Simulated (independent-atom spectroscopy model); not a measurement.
X-ray reflectivity of InSb / MgO

Simulated: specular X-ray reflectivity by Parratt recursion with Névot-Croce roughness and Henke factors; no beam divergence or background; θ is the grazing angle of incidence, not 2θ. Photon energy 17479.3 eV; layers from the top.

| layer | density (g/cm³) | thickness (nm) | roughness of its top (nm) |
| --- | --- | --- | --- |
| InSb | 5.34 | 20.7 | 0.59 |
| MgO | 3.58 | substrate | 0.95 |

(θ (°), log₁₀ R): (0.070, -0.01), (0.090, -0.02), (0.110, -0.03), (0.130, -0.09), (0.150, -0.45), (0.170, -1.35), (0.190, -1.39), (0.210, -1.55), (0.230, -2.00), (0.250, -2.27), (0.270, -2.21), (0.290, -2.32), (0.310, -2.63), (0.330, -2.89), (0.350, -2.86), (0.370, -2.88), (0.390, -3.06), (0.410, -3.33), (0.430, -3.43), (0.450, -3.39), (0.470, -3.47), (0.490, -3.67), (0.510, -3.86), (0.530, -3.89), (0.550, -3.90), (0.570, -4.00), (0.590, -4.18), (0.610, -4.32), (0.630, -4.34), (0.650, -4.38), (0.670, -4.49), (0.690, -4.65), (0.710, -4.75), (0.730, -4.79), (0.750, -4.85), (0.770, -4.97), (0.790, -5.10), (0.810, -5.19), (0.830, -5.24), (0.850, -5.32)

The reflectivity stays below one half from 0.15° on. Away from its ends the grid shows 3 minima deeper than 0.02 in log₁₀ R, and log₁₀ R is -5.3 at 0.85°.
